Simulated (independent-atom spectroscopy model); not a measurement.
# Ca₂ZnAs₂H₄O₁₀: X-ray fluorescence

Material: Ca₂ZnAs₂H₄O₁₀, density 3.673 g/cm³ (from a DFT-relaxed cell). Simulated primary fluorescence of a thick homogeneous sample (Sherman equation, xraylib cascade cross sections); no secondary enhancement or detector response. Only a fixed set of main lines is modelled (Kα, Kβ; from Sc Lℓ, Lη, Lα, Lβ1-4,6,15, Lγ1-3; from Gd Mα and Mβ, which are rough), and Siegbahn partners within 80 eV are merged at their weighted mean. Lines under 1 keV or 0.3 % are left out.

Input settings:

```yaml
task: "xrf"
elements: ["Ca", "Zn", "As", "H", "O"]
counts: [2, 1, 2, 4, 10]
density: 3.673   # g/cm^3
photon_energy: 8.048   # keV
incidence_angle: 90   # deg
take_off_angle: 30   # deg
```

Conditions: 8.048 keV photons, incidence 90°, take-off 30° from the surface.

```
energy (keV)  assignment  relative intensity  depth (μm)
       1.282    As Lα1,2                0.64        0.50
       1.317      As Lβ1                0.32        0.54
       3.690    Ca Kα1,2               100.0         3.7
       4.013    Ca Kβ1,3                15.4         4.5
```

The depth is the 1/e sampling depth of each line in this geometry.

No peak is listed for Zn, H, O: its lines are not excited, lie outside the range or fall under the cut.
